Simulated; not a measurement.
Here is an unrelaxed guess for SnF4.

```
CELL_PARAMETERS angstrom
2.40572 1.38894 3.89267
-2.40572 1.38894 3.89267
0.00000 -2.77789 3.89267
ATOMIC_POSITIONS crystal
Sn 0.50000 0.50000 0.50000
F 0.54713 0.45287 0.00000
F 0.00000 0.54713 0.45287
F 0.45287 0.00000 0.54713
F 0.00000 0.00000 0.00000
```

Method: DFT PBE, scalar-relativistic, plane waves, PAW. Plane waves to 420 eV, a k mesh through Γ of 6×6×6 on the computed 5-atom cell and Gaussian smearing (0.10 eV); no spin polarisation.

Energies over the elements count from the elements' standard structures at the same level (F₂ as a molecule), with no fitted energy shifts. The references include grey tin.

Problem. Estimate its pressure, forces and energy as it stands.

Solution. The pressure is -1.9 GPa (the mean over three directions, positive in compression), the largest force is 0.40 eV/Å, and the energy is −0.95 eV/atom against the elements. The shortest distance is 2.18 Å.

Problem. How much does it gain on relaxing, and where does it end?

Solution. Relaxing gains about 0.93 eV/atom (the start's value is from the coarse mesh, so the gain is rough) in 24 ionic steps and ends at −1.88 eV/atom on the finer mesh. The symmetry goes from R32 (No. 155) to Pm-3m (No. 221). The volume per atom shrinks by 13.3 %, from 15.6 to 13.5 Å³. The shortest distance goes from 2.18 Å (F–F) to 2.04 Å (Sn–F). Conventional cell: a = 4.075 Å. 

The last run used a 12×12×12 mesh for its 5-atom cell and Gaussian smearing of 0.10 eV. The end has R-3m (No. 166) at a tolerance of 0.01 Å; the cell shown is made exact in the group found at 0.05 Å. The relaxation can't lower the symmetry of the start. A structure relaxed within its symmetry needn't be a true minimum. Another cell of SnF4 relaxed alike, in I4/mmm (a cell as deposited in COD), lies 0.48 eV/atom lower, so this cell isn't the stable form at this level.

Wall time of the runs with 5 atoms in the input, where recorded: PBE single point, 6.2 s; PBE cell relaxation (3 runs), 41 s to 2 min each. They ran on one thread of Arm Neoverse V2. Launch command: `dft run input.yaml --threads 1 --pin off --max-ram 2560MiB --backend cpu --events-out ev --progress --plain --runs-dir out`. This isn't a like-for-like benchmark. The hosts were shared, and the program was a development build.
